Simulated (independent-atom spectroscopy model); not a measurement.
# X-ray reflectivity of In₂O₃ / SiC

Simulated: specular X-ray reflectivity by Parratt recursion with Névot-Croce roughness and Henke factors; no beam divergence or background; θ is the grazing angle of incidence, not 2θ. Photon energy 6930.3 eV; layers from the top.

```
layer  density (g/cm³)  thickness (nm)  roughness of its top (nm)
In₂O₃             6.81            7.14                       0.12
  SiC             3.21       substrate                       0.77
```

| θ (°) | log₁₀ R |
| --- | --- |
| 0.1 | -0.02 |
| 0.15 | -0.04 |
| 0.2 | -0.05 |
| 0.25 | -0.07 |
| 0.3 | -0.13 |
| 0.35 | -0.33 |
| 0.4 | -0.49 |
| 0.45 | -0.67 |
| 0.5 | -0.87 |
| 0.55 | -1.09 |
| 0.6 | -1.34 |
| 0.65 | -1.62 |
| 0.7 | -1.93 |
| 0.75 | -2.26 |
| 0.8 | -2.56 |
| 0.85 | -2.71 |
| 0.9 | -2.71 |
| 0.95 | -2.66 |
| 1 | -2.62 |
| 1.05 | -2.63 |
| 1.1 | -2.66 |
| 1.15 | -2.73 |
| 1.2 | -2.83 |
| 1.25 | -2.95 |
| 1.3 | -3.09 |
| 1.35 | -3.24 |
| 1.4 | -3.39 |
| 1.45 | -3.52 |
| 1.5 | -3.60 |
| 1.55 | -3.63 |
| 1.6 | -3.63 |
| 1.65 | -3.63 |
| 1.7 | -3.63 |
| 1.75 | -3.65 |
| 1.8 | -3.68 |
| 1.85 | -3.73 |
| 1.9 | -3.79 |
| 1.95 | -3.86 |
| 2 | -3.94 |
| 2.05 | -4.02 |

The reflectivity stays below one half from 0.35° on. Away from its ends the grid shows 1 minimum deeper than 0.02 in log₁₀ R, and log₁₀ R is -4.0 at 2.05°.
